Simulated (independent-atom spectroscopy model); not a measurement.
# X-ray reflectivity of B₄C / CaF₂ / Sc / CuO / Si

Calculated: specular X-ray reflectivity by Parratt recursion with Névot-Croce roughness and Henke factors; no beam divergence or background; θ is the grazing angle of incidence, not 2θ. Photon energy 6930.3 eV; layers from the top.

| layer | density (g/cm³) | thickness (nm) | roughness of its top (nm) |
| --- | --- | --- | --- |
| B₄C | 2.47 | 37.7 | 0.79 |
| CaF₂ | 3.02 | 2.42 | 0.78 |
| Sc | 2.65 | 38.2 | 0.81 |
| CuO | 5.85 | 3.59 | 0.35 |
| Si | 2.33 | substrate | 0.99 |

(θ (°), log₁₀ R): (0.060, 0.00), (0.070, 0.00), (0.080, 0.00), (0.090, 0.00), (0.100, 0.00), (0.110, 0.00), (0.120, 0.00), (0.130, 0.00), (0.140, 0.00), (0.150, 0.00), (0.160, 0.00), (0.170, 0.00), (0.180, 0.00), (0.190, 0.00), (0.200, 0.00), (0.210, 0.00), (0.220, 0.00), (0.230, 0.00), (0.240, 0.00), (0.250, -0.01), (0.260, -0.05), (0.270, -0.57), (0.280, -1.18), (0.290, -0.81), (0.300, -0.53), (0.310, -0.72), (0.320, -1.60), (0.330, -1.31), (0.340, -1.14), (0.350, -1.76), (0.360, -1.96), (0.370, -1.09), (0.380, -0.95), (0.390, -1.15), (0.400, -1.90), (0.410, -2.39), (0.420, -1.49), (0.430, -1.36), (0.440, -1.62), (0.450, -2.26)

The reflectivity stays below one half from 0.27° on. Away from its ends the grid shows 4 minima deeper than 0.02 in log₁₀ R, and log₁₀ R is -2.3 at 0.45°.
